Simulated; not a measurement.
The cell below is in an arbitrary setting: basis, origin, orientation and order of atoms are not standard.

```
CELL_PARAMETERS angstrom
      3.23281    -1.44304    -2.68538
      0.08451     2.14984     1.39737
      1.37983    -3.99915     1.35924
ATOMIC_POSITIONS crystal
  Pd 0.52700 0.21312 0.83491
  Pd 0.02700 0.21312 0.33491
```

### Question
Reduce this cell to its standard setting and name the space group.

### Answer
Cubic, point group m-3m, Pearson symbol cP1, simple cubic structure; the primitive cell holds 1 atom. Sites, in one of the equivalent choices of origin:

Space group Pm-3m (No. 221); a = b = c = 2.565 Å, α = β = γ = 90.00°

| atom | site | symmetry | x | y | z |
|---|---|---|---|---|---|
| Pd | 1a | m-3m | 0.0000 | 0.0000 | 0.0000 |

The structure was relaxed: PBEsol, not spin-polarised, no dispersion term. The cell is a decorated prototype, which may or may not be a known phase. Analysis: spglib and pymatgen, 0.01 Å.
